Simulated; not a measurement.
## Property card for two-dimensional Yb

Yb:
```yaml
crystal:
  lattice:
    - [3.78078, 0.00000, 0.00000]
    - [-1.89039, 3.27425, 0.00000]
    - [0.00000, 0.00000, 26.00000]
  atoms:
    - { symbol: Yb, position: [0.00000, 0.00000, 0.50000] }
```
Free-standing layer in the xy plane with vacuum along z and no interaction between images.

Method: PBE in a plane-wave PAW code. Lattice and atoms are relaxed at this level; other levels are named.

Structure:

| Quantity | Result |
|---|---|
| In-plane lattice | a = 3.781 Å |
| Distance between the outermost nuclei | 0.00 Å |

Electronic structure:

| Quantity | Value |
|---|---|
| Electronic character | metallic |
| Work function | 2.76 eV |
| Gap with spin–orbit coupling | none |

Space group P6/mmm. The layer was typed in or built on a layer type; whether it exists free-standing was not checked. It is flat by the symmetry kept. The cell was relaxed with PBE under the symmetry of its start; its stability against distortions is not shown here. The workflow began spin-polarised and lost its moments. The result is non-magnetic, as expected for Yb with a filled 4f shell. The 4f shell is in the valence. No Hubbard U is applied. Spin–orbit coupling is left out wherever it is not named.

Potentials: the later of the program's two PAW sets.
